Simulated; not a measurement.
Phonons of a relaxed structure of InSb by density-functional perturbation theory (low response-accuracy setting, no LO–TO term) at Γ and zone-boundary points with q components 0 or ½ of the primitive reciprocal vectors. All values below come from PBE (plane waves to 420 eV, PAW, scalar-relativistic). Γ-centred k-mesh 12×12×12, Fermi–Dirac smearing 0.05 eV. The values are rounded to 5 cm⁻¹; in metals and narrow-gap cells they move by 10 % and more with mesh and smearing.

```
InSb
1.0
    0.00000     3.31823     3.31823
    3.31823     0.00000     3.31823
    3.31823     3.31823     0.00000
Sb In
1 1
Direct
  0.75000   0.75000   0.75000
  0.00000   0.00000   0.00000
```

Space group F-43m (No. 216), zinc blende type.

| q | wavenumbers (cm⁻¹; i marks imaginary) |
|---|---|
| Γ | 0 (×3), 165 (×3) |
| L (½, 0, 0) | 35 (×2), 120, 145, 160 (×2) |
| X (½, ½, 0) | 40 (×2), 135, 140, 160 (×2) |

No instability shows at these points (nothing beyond 15i cm⁻¹, the threshold used here). Other wavevectors were not sampled, so this does not prove stability.

No spin polarisation in the result.
